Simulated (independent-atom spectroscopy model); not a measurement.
# X-ray reflectivity of ZnO / Co / Au / Cr / Si

Simulated: specular X-ray reflectivity by Parratt recursion with Névot-Croce roughness and Henke factors; no beam divergence or background; θ is the grazing angle of incidence, not 2θ. Photon energy 10000 eV; layers from the top.

```
layer  density (g/cm³)  thickness (nm)  roughness of its top (nm)
  ZnO             5.24            46.6                       0.72
   Co              8.8              27                       0.88
   Au            18.67            8.56                       0.34
   Cr             6.22            2.71                        0.6
   Si             2.33       substrate                       0.29
```

(θ (°), log₁₀ R): (0.060, -0.02), (0.070, -0.03), (0.080, -0.03), (0.090, -0.04), (0.100, -0.04), (0.110, -0.05), (0.120, -0.05), (0.130, -0.06), (0.140, -0.06), (0.150, -0.07), (0.160, -0.08), (0.170, -0.09), (0.180, -0.10), (0.190, -0.11), (0.200, -0.12), (0.210, -0.14), (0.220, -0.17), (0.230, -0.21), (0.240, -0.28), (0.250, -0.42), (0.260, -0.57), (0.270, -0.68), (0.280, -1.10), (0.290, -0.97), (0.300, -0.80), (0.310, -1.15), (0.320, -2.34), (0.330, -1.17), (0.340, -1.09), (0.350, -1.28), (0.360, -1.74), (0.370, -2.21), (0.380, -1.32), (0.390, -1.59), (0.400, -1.97), (0.410, -1.38), (0.420, -1.72), (0.430, -2.03), (0.440, -1.36), (0.450, -1.44)

The reflectivity stays below one half from 0.25° on. Away from its ends the grid shows 5 minima deeper than 0.02 in log₁₀ R, and log₁₀ R is -1.4 at 0.45°.
